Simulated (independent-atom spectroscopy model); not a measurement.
# Angle-resolved photoemission from 0.67 nm InP on Si

Simulated: angle-resolved photoelectron peak ratio of a uniform film on a substrate, with effective attenuation lengths from TPP-2M inelastic mean free paths (nominal band gaps) corrected for elastic scattering by the single-scattering albedo, Dirac-Hartree-Slater cross sections, magic-angle geometry in the dipole approximation. Angles are from the surface normal. Film InP (4.28 g/cm³) on Si (2.33 g/cm³), photon energy 5414.7 eV, peaks In 2p3/2 (film) and Si 1s (substrate).

Attenuation lengths: 3.14 nm for the film peak in the film, 6.07 nm for the substrate peak in the film and 6.42 nm in the substrate.

The ratio is R = R∞·[1 − exp(−d/(L_f cos θ))]/exp(−d/(L_s cos θ)), with L_f and L_s the first two lengths and R∞ = 1.062 the ratio of the bulk signals, which holds the third.

```
emission angle (°)  film/substrate ratio
                 0                 0.228
                10                 0.231
                20                 0.242
                30                 0.263
                40                 0.298
                45                 0.323
                50                 0.356
                55                 0.400
```
